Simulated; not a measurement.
IrO2:
Space group P4₂/mnm (No. 136); a = 4.471 Å, b = 4.471 Å, c = 3.154 Å, α = 90.00°, β = 90.00°, γ = 90.00°

```json
[
 {"atom": "Ir", "site": "2a", "symmetry": "m.mm", "x": "0.0000", "y": "0.0000", "z": "0.0000"},
 {"atom": "O", "site": "4f", "symmetry": "m.2m", "x": "0.3089", "y": "0.3089", "z": "0.0000"}
]
```

Relaxed at zero pressure with DFT-PBEsol with PAW potentials.

### Question
The volume is raised by 9 % and shape and atoms relax at that volume. What pressure results, and how do the axes share the change?

### Answer
-20.4 GPa; a 3.6 %, b 3.6 %, c 1.5 %; the energy rises by 66 meV/atom.

### Question
Give the new structure.

### Answer

Space group P4₂/mnm (No. 136); a = b = 4.633 Å, c = 3.202 Å, α = β = γ = 90.00°

```tsv
atom	site	symmetry	x	y	z
Ir	2a	m.mm	0.0000	0.0000	0.0000
O	4f	m.2m	0.3085	0.3085	0.0000
```

The phase is kept; no other phase was compared at this pressure.

Space group P4_2/mnm (rutile). Symmetry was held in the PBEsol relaxation. The run is not spin-polarised. The volume moved by -16 % from the start of the relaxation. Spin–orbit coupling is left out wherever it is not named.

Potentials: the later of the program's two PAW sets.
